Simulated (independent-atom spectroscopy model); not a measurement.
## YbSi₂Au₂: X-ray fluorescence

Material: YbSi₂Au₂, density 11.213 g/cm³ (from a cell in the Crystallography Open Database). Simulated primary fluorescence of a thick homogeneous sample (Sherman equation, xraylib cascade cross sections); no secondary enhancement or detector response. Only a fixed set of main lines is modelled (Kα, Kβ; from Sc Lℓ, Lη, Lα, Lβ1-4,6,15, Lγ1-3; from Gd Mα and Mβ, which are rough), and Siegbahn partners within 80 eV are merged at their weighted mean. Lines under 1 keV or 0.3 % are left out.

Conditions: 17.479 keV photons, incidence 30°, take-off 60° from the surface.

| energy (keV) | assignment | relative intensity | depth (μm) |
| --- | --- | --- | --- |
| 1.522 | Yb Mα1,2 | 0.63 | 0.42 |
| 2.121 | Au Mα1,2 | 2.5 | 0.40 |
| 2.203 | Au Mβ | 1.5 | 0.42 |
| 6.545 | Yb Lℓ | 0.68 | 1.7 |
| 7.411 | Yb Lα1,2 | 18.5 | 2.1 |
| 7.580 | Yb Lη | 0.31 | 2.1 |
| 8.313 | Yb Lβ4 | 2.4 | 2.4 |
| 8.402 | Yb Lβ1 | 13.2 | 2.4 |
| 8.494 | Au Lℓ | 5.5 | 2.5 |
| 8.537 | Yb Lβ3 | 3.3 | 2.5 |
| 8.757 | Yb Lβ2,15 | 3.9 | 2.6 |
| 9.628 | Au Lα2 | 11.2 | 2.5 |
| 9.713 | Au Lα1 | 100.0 | 2.5 |
| 9.780 | Yb Lγ1 | 2.4 | 2.5 |
| 10.121 | Yb Lγ2,3 | 1.4 | 2.4 |
| 10.309 | Au Lη | 1.7 | 2.5 |
| 11.160 | Au Lβ6 | 1.5 | 2.7 |
| 11.205 | Au Lβ4 | 6.0 | 2.7 |
| 11.443 | Au Lβ1 | 68.1 | 2.7 |
| 11.583 | Au Lβ2,15 | 22.9 | 2.8 |
| 11.610 | Au Lβ3 | 7.2 | 2.8 |
| 13.382 | Au Lγ1 | 12.9 | 2.6 |
| 13.709 | Au Lγ2 | 1.5 | 2.7 |
| 13.807 | Au Lγ3 | 1.7 | 2.5 |

The depth is the 1/e sampling depth of each line in this geometry.

Problem. How do the shares of the listed intensity compare with the atomic fractions?

Solution. Au: 83.9 % of the intensity, 40.0 % of the atoms; Yb: 16.1 % of the intensity, 20.0 % of the atoms. Excitation, fluorescence yield and absorption in the matrix differ from line to line. No peak is listed for Si (not excited, outside the range or under the cut).
